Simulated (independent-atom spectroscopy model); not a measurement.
**X-ray reflectivity of Nb / BaTiO₃ / NbN / La₂O₃ / SrTiO₃**

Simulated: specular X-ray reflectivity by Parratt recursion with Névot-Croce roughness and Henke factors; no beam divergence or background; θ is the grazing angle of incidence, not 2θ. Photon energy 8047.8 eV; layers from the top.

```tsv
layer	density (g/cm³)	thickness (nm)	roughness of its top (nm)
Nb	8.28	16.3	0.84
BaTiO₃	5.45	15.8	0.42
NbN	7.78	3.81	0.24
La₂O₃	5.88	9.95	0.42
SrTiO₃	5.12	substrate	0.91
```

(θ (°), log₁₀ R): (0.070, -0.01), (0.090, -0.01), (0.110, -0.02), (0.130, -0.02), (0.150, -0.02), (0.170, -0.03), (0.190, -0.03), (0.210, -0.04), (0.230, -0.04), (0.250, -0.05), (0.270, -0.05), (0.290, -0.06), (0.310, -0.07), (0.330, -0.09), (0.350, -0.13), (0.370, -0.17), (0.390, -0.24), (0.410, -0.44), (0.430, -0.79), (0.450, -1.00), (0.470, -1.26), (0.490, -1.81), (0.510, -1.62), (0.530, -1.24), (0.550, -1.17), (0.570, -1.32), (0.590, -1.76), (0.610, -2.41), (0.630, -2.13), (0.650, -1.95), (0.670, -2.15), (0.690, -2.89), (0.710, -2.93), (0.730, -2.21), (0.750, -1.98), (0.770, -1.98), (0.790, -2.16), (0.810, -2.55), (0.830, -3.17), (0.850, -3.18), (0.870, -2.88), (0.890, -2.87), (0.910, -3.21), (0.930, -4.27), (0.950, -3.48), (0.970, -2.93), (0.990, -2.74), (1.010, -2.76), (1.030, -2.93), (1.050, -3.23), (1.070, -3.55), (1.090, -3.73), (1.110, -3.86), (1.130, -4.09), (1.150, -4.39), (1.170, -4.39), (1.190, -4.16), (1.210, -3.97), (1.230, -3.82), (1.250, -3.70)

The reflectivity stays below one half from 0.41° on. Away from its ends the grid shows 6 minima deeper than 0.02 in log₁₀ R, and log₁₀ R is -3.7 at 1.25°.
